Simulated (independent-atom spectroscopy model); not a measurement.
Calculated for a thin film: kinematic factor at the mean atomic weight, Rutherford cross section in the laboratory frame with L'Ecuyer screening, area = atoms × cross section. Energy loss, isotope splitting and nuclear resonances are left out, resolution is ideal, and atoms about as light as the ion give no peak. Conditions: 3 MeV ⁷Li ions, scattering angle 170°.

Question: Every element of the compound shows at least one peak. Which elements are present, and in what ratio?

| energy (keV) | relative intensity |
| --- | --- |
| 463 | 7.6 |
| 644 | 1.8 |
| 1460 | 10.2 |
| 2182 | 42.9 |
| 2222 | 100.0 |

In this model the signal per atom, relative to the largest, is 0.0254 for the peak at 463, 0.0367 for the peak at 644, 0.205 for the peak at 1460, 0.858 for the peak at 2182, 1.00 for the peak at 2222.

Answer: KSrNb₂O₆F. Assignments: 463 O, 644 F, 1460 K, 2182 Sr, 2222 Nb. Intensity over signal per atom gives O 7.6/0.0254 ≈ 300, F 1.8/0.0367 ≈ 50, K 10.2/0.205 ≈ 50, Sr 42.9/0.858 ≈ 50, Nb 100.0/1.00 ≈ 100, in the ratio 6 : 1 : 1 : 1 : 2.
